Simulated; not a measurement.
Input:

Input:
```yaml
crystal:
  lattice:
    - [0.0, 1.996005392, 1.996005392]
    - [1.996005392, 0.0, 1.996005392]
    - [1.996005392, 1.996005392, 0.0]
  atoms:
    - { symbol: Al, position: [0.0, 0.0, 0.0] }
kpoints:
  mp_grid: { grid: [18, 18, 18] }
  band_path:
    path:
      - [[0.0, 0.0, 0.0], [0.5, 0.0, 0.5], [0.625, 0.25, 0.625]]  # Γ-X-U
      - [[0.375, 0.375, 0.75], [0.0, 0.0, 0.0], [0.5, 0.5, 0.5], [0.5, 0.25, 0.75], [0.5, 0.0, 0.5]]  # K-Γ-L-W-X
    npoints: 18
hamiltonian:
  xc: r2scan
  pseudopotentials: { kind: paw }
scf:
  n_extra_bands: 8
  convergence: { dr2_threshold: 0.0000000001 }
  occupations: { method: gaussian, width: 0.1 }
checkpoint: { write: metal.run }
output:
  forces: true
  stress: true
  eigenvalues: true
  cutoff_correction: 700 eV
  dos:
    e_range: [-15.0, 12.0]
    de: 0.05
    nscf_kmesh: { grid: [27, 27, 27] }
    projected: { site_lists: { cell: [Al] } }
```

Output (shortened):

```
Pseudopotential: Al, paw, valence charge 3
Functional definition: r2SCAN
Crystal: 1 atoms, lattice volume = 15.904 Å³
Basis set: ecut = 500 eV, 411 PW (Γ), exchange–correlation on 96×96×96 points (64 copies of the dense FFT grid, shifted against one another)
Bands: 10, of which v1, the nominal top of the filled ones, is band 2 counted from 1 (1 counted from 0)
Symmetry: 48 space group operations
Space group: Fm-3m (ITA 225), of the structure as read, at distance tolerance 2.5e-5 Å
k-points: 195 of 5832
SCF iter   1: F=—  HF=-540.401778 eV  |F-HF|=—  |Δ(HF+E_count)|=         —  Δρ=3.33e-3  dr2=1.93e-3  dr2_τ=4.98e-3  ethr=1.77e-3  ⟨swp⟩=4.8  Hψ=13541  notcnv=0  defer=38
preconditioner: auto → none
SCF iter   2: F=—  HF=-540.409437 eV  |F-HF|=—  |Δ(HF+E_count)|=   7.66e-3  Δρ=2.33e-3  dr2=9.36e-4  dr2_τ=2.64e-6  ethr=6.43e-5  ⟨swp⟩=2.2  Hψ=4881  notcnv=0  defer=580
SCF iter   3: F=—  HF=-540.409376 eV  |F-HF|=—  |Δ(HF+E_count)|=   6.16e-5  Δρ=1.25e-3  dr2=2.61e-4  dr2_τ=7.79e-7  ethr=3.12e-5  ⟨swp⟩=1.0  Hψ=1370  notcnv=0  defer=580
SCF iter   4: F=—  HF=-540.409359 eV  |F-HF|=—  |Δ(HF+E_count)|=   1.71e-5  Δρ=4.36e-4  dr2=3.08e-5  dr2_τ=4.00e-8  ethr=8.68e-6  ⟨swp⟩=1.0  Hψ=1370  notcnv=0  defer=580
SCF iter   5: F=—  HF=-540.409358 eV  |F-HF|=—  |Δ(HF+E_count)|=   8.25e-7  Δρ=8.54e-5  dr2=1.16e-6  dr2_τ=1.34e-9  ethr=1.03e-6  ⟨swp⟩=1.0  Hψ=1370  notcnv=0  defer=580
SCF iter   6: F=—  HF=-540.409358 eV  |F-HF|=—  |Δ(HF+E_count)|=   1.34e-7  Δρ=1.09e-5  dr2=1.93e-8  dr2_τ=2.60e-11  ethr=3.87e-8  ⟨swp⟩=1.0  Hψ=1370  notcnv=0  defer=580
SCF iter   7: F=—  HF=-540.409358 eV  |F-HF|=—  |Δ(HF+E_count)|=   1.42e-7  Δρ=9.85e-7  dr2=1.59e-10  dr2_τ=2.11e-13  ethr=6.44e-10  ⟨swp⟩=1.0  Hψ=1370  notcnv=0  defer=580
SCF iter   8: F=-540.409358 eV  HF=-540.409358 eV  |F-HF|=2.27e-13  |Δ(HF+E_count)|=  4.60e-11  Δρ=5.09e-8  dr2=4.05e-13  dr2_τ=1.53e-15  ethr=3.33e-12  ⟨swp⟩=7.8  Hψ=7957  notcnv=0
SCF 1 converged in 8 iterations: F = -540.409358 eV  dr2 = 4.05e-13
NSCF: frozen V_eff on 110 k-points
NSCF: frozen V_eff on 560 k-points
SCF converged after 8 iterations
Free energy (F): -540.409358 eV
Harris-Foulkes:  -540.409358 eV  (|F-HF|=2.27e-13)
Internal energy: -540.406818 eV  (E = F + TS)
E sigma→0 (E₀):  -540.408088 eV
Entropy (-TS):   -0.002540 eV (-2.540 meV/atom)
Estimated correction to a cutoff of 700 eV: -0.000180 eV
Fermi energy:    8.365044 eV
--- Per-component energies (eV) ---
  E_band       = 10.626608
  E_kinetic    = 23.559107
  E_local      = 10.831873  (includes V_loc(G=0)·N_el)
  E_nonlocal   = 9.599435
  E_hartree    = 0.126839
  E_xc         = -36.922799
  E_vxc        = -31.428612  (∫ρ·V_xc dr)
  E_paw        = -473.119584  (= ΣΔE_a)
  E_vpaw       = -3.414865  (= ΣTr[D̂ρ^β])
  E_aug_tail   = -0.000001  (compensation charges beyond the density's cutoff)
  E_vtau       = 1.225995  (kinetic-family band-sum trace: ∫τ·v_τ [+ j·A + Jᵃ·Aᵃ] dr)
  E_ewald      = -74.421580
  E_core_change = -0.060108  (= ΣΔE_core)
  E_smearing   = -0.002540  (= −TS)
  E_closure    =  0.000000  (closes the sum)
  Σ components = -540.409358   (vs F -540.409358, Δ=0.00e0)
  [band-id]    e_kinetic+e_local+e_nonlocal+2·e_hartree+e_vxc+e_vpaw+e_augmentation_tail+e_vtau = 10.626608   (vs E_band 10.626608, Δ=6.16e-9)
--- Forces (eV/Å), atoms counted from 1 ---
  atom   1  Al     0.00000000     0.00000000     0.00000000
  max |Σ_I F_I| component: 0.0 eV/Å
--- Stress (GPa, compression-positive) ---
       -0.000321       0.000000       0.000000
        0.000000      -0.000321       0.000000
        0.000000       0.000000      -0.000321
  P = ⅓ Tr σ = -0.0003 GPa (-0.003 kbar)
--- Band table (eV; the first three rows and the last of 195) ---
  k-point 0: bands = ["-3.7386", "21.8509", "21.8509", "21.8509", "24.1136", "24.1136", "24.1136", "26.0228", "29.2183", "29.2183"]
  k-point 1: bands = ["-3.6474", "20.3445", "21.6044", "21.6044", "24.5045", "24.5045", "24.5555", "27.0159", "28.7150", "28.7150"]
  k-point 2: bands = ["-3.3741", "17.9750", "21.1369", "21.1369", "24.5276", "25.3849", "25.3849", "27.6359", "27.6359", "29.2241"]
  k-point 194: bands = ["6.8914", "7.8969", "8.2081", "10.2652", "24.0110", "25.8309", "26.9429", "29.0246", "37.2883", "42.7219"]
```

Cost: about 20 core-seconds (a rough figure) on shared cores.

The r²SCAN relaxation kept the symmetry of its start.

Potentials: the later of the program's two PAW sets.

The program is a plane-wave DFT code.
